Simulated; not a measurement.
A run. Input:

Input:
```yaml
crystal:
  lattice:
    - [3.669496488, 0.0, 0.0]
    - [-1.834748244, 3.1778771777, 0.0]
    - [0.0, 0.0, 7.3984852105]
  atoms:
    - { symbol: Ca, position: [0.3333333333, 0.6666666667, 0.25] }
    - { symbol: Ca, position: [0.6666666667, 0.3333333333, 0.75] }
    - { symbol: F, position: [0.3333333333, 0.6666666667, 0.5941812379] }
    - { symbol: F, position: [0.6666666667, 0.3333333333, 0.0941812379] }
    - { symbol: F, position: [0.6666666667, 0.3333333333, 0.4058187621] }
    - { symbol: F, position: [0.3333333333, 0.6666666667, 0.9058187621] }
kpoints:
  mp_grid: { grid: [9, 9, 4] }
basis: { xc_grid: 2 }
hamiltonian:
  xc: pbe
  pseudopotentials: { paw: { folder: ./paw }, kind: paw }
scf:
  occupations: { method: gaussian, width: 0.01 }
relax:
  f_tol: 0.01
  max_steps: 60
  cell: { stress_tol: 0.015 }
output: { eigenvalues: true }
```

Output (shortened):

```
Pseudopotential: Ca, paw, valence charge 10
Pseudopotential: F, paw, valence charge 7
Functional definition: PBE
Crystal: 6 atoms, lattice volume = 86.275 Å³
Basis set: ecut = 420 eV, 1729 PW (Γ), exchange–correlation on 50×50×100 points (8 copies of the dense FFT grid, shifted against one another)
Bands: 30, of which v1, the nominal top of the filled ones, is band 24 counted from 1 (23 counted from 0)
Symmetry: 24 space group operations
Space group: P63/mmc (ITA 194), of the structure as read, at distance tolerance 4.4e-5 Å
k-points: 36 of 324
SCF 1 converged in 8 iterations: F = -6877.406555 eV  dr2 = 4.87e-8
relax step   1: F+E_penalty+E_count = -6877.40655506 eV  Δ(F+E_penalty+E_count) = +0.000e0 eV  max|allowed force component| = 2.334e-3 eV/Å  Δτ_max = 0.0000 Å  P = -0.007 GPa  Ω = 86.275 Å³  (8 SCF iters, dr2 threshold 1.00e-7 eV, accepted)
Crystal: 6 atoms, lattice volume = 86.265 Å³
SCF 2 converged in 5 iterations: F = -6877.406586 eV  dr2 = 9.84e-10
relax step   2: F+E_penalty+E_count = -6877.40658588 eV  Δ(F+E_penalty+E_count) = -3.082e-5 eV  max|allowed force component| = 4.435e-3 eV/Å  Δτ_max = 0.0002 Å  P = -0.002 GPa  Ω = 86.265 Å³  energy of the carried Pulay correction = +1.710e-5 eV  (5 SCF …
Crystal: 6 atoms, lattice volume = 86.267 Å³
Basis set: ecut = 420 eV, 1705 PW (Γ), exchange–correlation on 50×50×100 points (8 copies of the dense FFT grid, shifted against one another)
SCF 3 converged in 6 iterations: F = -6877.406608 eV  dr2 = 5.00e-10
relax step   3: F+E_penalty+E_count = -6877.40660813 eV  Δ(F+E_penalty+E_count) = -2.225e-5 eV  max|allowed force component| = 1.855e-3 eV/Å  Δτ_max = 0.0024 Å  P =  0.000 GPa  Ω = 86.267 Å³  energy of the carried Pulay correction = +4.087e-8 eV  (6 SCF …
Crystal: 6 atoms, lattice volume = 86.267 Å³
SCF 4 converged in 7 iterations: F = -6877.406647 eV  dr2 = 1.63e-13
relax step   4: F+E_penalty+E_count = -6877.40664727 eV  Δ(F+E_penalty+E_count) = -3.914e-5 eV  max|allowed force component| = 1.795e-3 eV/Å  Δτ_max = 0.0000 Å  P = +0.000 GPa  Ω = 86.267 Å³  stress off target by 1.82e-2 GPa  SCF on the basis re-selected at …
Crystal: 6 atoms, lattice volume = 86.270 Å³
SCF 5 converged in 6 iterations: F = -6877.406641 eV  dr2 = 2.79e-11
relax step   5: F+E_penalty+E_count = -6877.40664128 eV  Δ(F+E_penalty+E_count) = +5.991e-6 eV  max|allowed force component| = 6.800e-4 eV/Å  Δτ_max = 0.0002 Å  P = -0.006 GPa  Ω = 86.270 Å³  energy of the carried Pulay correction = -7.669e-6 eV  (6 SCF …
Crystal: 6 atoms, lattice volume = 86.270 Å³
SCF 6 converged in 9 iterations: F = -6877.406636 eV  dr2 = 2.29e-12
relax step   6: F+E_penalty+E_count = -6877.40663618 eV  Δ(F+E_penalty+E_count) = +5.095e-6 eV  max|allowed force component| = 6.859e-4 eV/Å  Δτ_max = 0.0000 Å  P = -0.006 GPa  Ω = 86.270 Å³  stress off target by 7.79e-3 GPa  SCF on the basis re-selected at …
SCF converged after 9 iterations
Free energy (F): -6877.406636 eV
Harris-Foulkes:  -6877.406636 eV  (|F-HF|=9.09e-12)
Internal energy: -6877.406636 eV  (E = F + TS)
E sigma→0 (E₀):  -6877.406636 eV
Fermi energy:    6.394760 eV
--- Per-component energies (eV) ---
  E_band       = -387.715521
  E_kinetic    = 1301.307289
  E_local      = -3739.923447  (includes V_loc(G=0)·N_el)
  E_nonlocal   = 528.073782
  E_hartree    = 1337.682461
  E_xc         = -567.403412
  E_vxc        = -717.191857  (∫ρ·V_xc dr)
  E_paw        = -2550.091202  (= ΣΔE_a)
  E_vpaw       = -435.349013  (= ΣTr[D̂ρ^β])
  E_aug_tail   = 0.002807  (compensation charges beyond the density's cutoff)
  E_ewald      = -3187.054914
  E_smearing   =  0.000000  (= −TS)
  E_closure    = 0.000000  (closes the sum)
  Σ components = -6877.406636   (vs F -6877.406636, Δ=0.00e0)
--- Forces (eV/Å), atoms counted from 1 ---
  atom   1  Ca     0.00000000     0.00000000     0.00000000
  atom   2  Ca     0.00000000     0.00000000     0.00000000
  atom   3  F      0.00000000     0.00000000     0.00068586
  atom   4  F      0.00000000     0.00000000     0.00068586
  atom   5  F      0.00000000     0.00000000    -0.00068586
  atom   6  F      0.00000000     0.00000000    -0.00068586
  max |Σ_I F_I| component: 6.94e-18 eV/Å
--- Stress (GPa, compression-positive) ---
       -0.005307       0.000000       0.000000
        0.000000      -0.005307       0.000000
        0.000000       0.000000      -0.007792
  P = ⅓ Tr σ = -0.0061 GPa (-0.061 kbar)
--- Band table (eV; the first three rows and the last of 36) ---
  k-point 0: bands = ["-33.7503", "-33.7409", "-16.8494", "-16.7508", "-16.1076", "-15.7478", "-14.7015", "-14.7015", "-14.6912", "-14.6912", "-14.4119", "-13.9511", "0.6280", "1.4892", "1.6566", "1.6566", "2.0294", "2.0294", "2.3380", "2.3380", "2.9520", …
  k-point 1: bands = ["-33.7489", "-33.7422", "-16.8429", "-16.7729", "-16.0511", "-15.7975", "-14.6999", "-14.6999", "-14.6927", "-14.6927", "-14.3415", "-14.0163", "0.7714", "1.4020", "1.6846", "1.6846", "1.9130", "1.9130", "2.4962", "2.4962", "2.9274", …
  k-point 2: bands = ["-33.7456", "-33.7456", "-16.8154", "-16.8154", "-15.9211", "-15.9211", "-14.6963", "-14.6963", "-14.6963", "-14.6963", "-14.1763", "-14.1763", "1.1091", "1.1091", "1.7709", "1.7709", "1.7709", "1.7709", "2.7391", "2.7391", "2.7391", …
  k-point 35: bands = ["-33.7122", "-33.7122", "-16.9469", "-16.9469", "-15.9304", "-15.9304", "-14.8570", "-14.8570", "-14.6485", "-14.6485", "-14.1570", "-14.1570", "1.1682", "1.1682", "1.1689", "1.1689", "1.5562", "1.5562", "2.8604", "2.8604", "2.8786", …
--- Relaxed structure (4 steps of the walk, 4 accepted, 2 SCFs on fresh bases) ---
  F+E_penalty+E_count = -6877.40663618 eV   max|allowed force component| = 6.859e-4 eV/Å   (the final SCF, on the basis selected at the relaxed cell)
  cell:  # Å, volume = 86.2705 Å³
    - [3.6643286686778853, 0.0, 0.0]
    - [-1.8321643343389427, 3.1734017148906597, 0.0]
    - [0.0, 0.0, 7.4189558343796635]
  atoms:
    - { symbol: Ca, position: [0.33333333333333337, 0.6666666666666667, 0.25000000000000006] }
    - { symbol: Ca, position: [0.6666666666666666, 0.33333333333333337, 0.7500000000000001] }
    - { symbol: F, position: [0.33333333333333337, 0.6666666666666667, 0.5945608211909895] }
    - { symbol: F, position: [0.6666666666666666, 0.33333333333333337, 0.09456082119098959] }
    - { symbol: F, position: [0.6666666666666666, 0.33333333333333337, 0.4054391788090104] }
    - { symbol: F, position: [0.33333333333333337, 0.6666666666666667, 0.9054391788090107] }
```

Cost: around 22 core-seconds (rough) on shared cores.

Space group P6_3/mmc. The start of the workflow was typed in or built on a structure type; neither database checked (COD, Materials Project) lists it. It is not the phase usual at ambient conditions (space group No. 225). The PBE relaxation kept the symmetry of its start; its stability against distortions is not shown here.

Potentials: the earlier of the program's two PAW sets.

The program is a plane-wave DFT code.
